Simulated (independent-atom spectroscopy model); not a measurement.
# BaPPt: electron backscattering and penetration

Material: BaPPt, density 8.446 g/cm³ (from a DFT-relaxed cell). Monte Carlo simulation with 6000 electron tracks, free-atom Dirac elastic cross sections and the Joy-Luo stopping power; no straggling, secondaries or channelling.

Input settings:

```yaml
task: "sem"
elements: ["Ba", "P", "Pt"]
counts: [1, 1, 1]
density: 8.446   # g/cm^3
beam_energy: [5, 7, 25]   # keV
tilt: 0   # deg
```

Beam tilt 0° from the normal.

| beam (keV) | backscatter coefficient | mean exit energy / beam energy | depth holding 99 % of tracks (nm) | median deposition depth (nm) | radius holding 90 % of exits (nm) |
| --- | --- | --- | --- | --- | --- |
| 5 | 0.41 | 0.75 | 150 | 42 | 68 |
| 7 | 0.41 | 0.75 | 240 | 68 | 110 |
| 25 | 0.45 | 0.76 | 1700 | 470 | 880 |

Run: 1.1 s of CPU time on 1 thread of Intel(R) Xeon(R) Processor @ 2.60GHz (shared host), peak memory 0.87 GiB.
